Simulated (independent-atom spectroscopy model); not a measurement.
**Ion backscattering of TcP₃**

Material: TcP₃, density 5.185 g/cm³ (from a DFT-relaxed cell). Calculated for a thin film: kinematic factor at the mean atomic weight, Rutherford cross section in the laboratory frame with L'Ecuyer screening, area = atoms × cross section. Energy loss, isotope splitting and nuclear resonances are left out, resolution is ideal, and atoms about as light as the ion give no peak.

Conditions: 0.2 MeV ¹H ions, scattering angle 165°.

```tsv
energy (keV)	assignment	relative intensity	kinematic factor	cross section (b/sr)
176.0	P	37.5	0.8799	7.46
192.1	Tc	100.0	0.9604	59.7
```

Question: How do the shares of the listed intensity compare with the atomic fractions?

Answer: Tc: 72.7 % of the intensity, 25.0 % of the atoms; P: 27.3 % of the intensity, 75.0 % of the atoms. The Rutherford cross section grows roughly as Z².
